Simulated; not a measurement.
Ge₃N₄ in space group P6_3/m (No. 176; Ge on 6h, N on 2c, N on 6h) at seven volumes, DFT-PBE with PAW potentials, shape and atoms relaxed at each. One row is withheld.

| V (Å³/atom) | P (GPa) | gap on the k-mesh (eV) |
|---|---|---|
| 11.590 | 19.80 | 2.81 |
| 11.972 | 12.21 | 2.49 |
| 12.354 | 5.64 | 2.15 |
| 12.736 | 0.00 | 1.81 |
| 13.118 | -4.83 | 1.49 |
| 13.500 | ? | ? |
| 13.882 | -12.44 | 0.85 |

**Question.** Fit the shown pressures and predict the withheld one.

**Answer.** P = (3/2)B₀(x^(7/2) − x^(5/2))[1 + (3/4)(B′ − 4)(x − 1)] with x = (V₀/V)^(2/3). Least squares on the six rows gives V₀ = 12.737 Å³/atom, B₀ = 173 GPa, B′ = 4.13. At V = 13.500, x = 0.9620 and P = -8.93 GPa. The run itself gave -8.95 GPa.

**Question.** Do the same for the gap.

**Answer.** A parabola in y = ln(V/V₀) gives E_g = 1.82 + (-10.9)y + (-4)y² eV; at y = 0.0582 that is 1.17 eV. The run gave 1.17 eV.

Symmetry was held in the PBE relaxation. Spin–orbit coupling is left out wherever it is not named.

Potentials: the earlier of the program's two PAW sets.
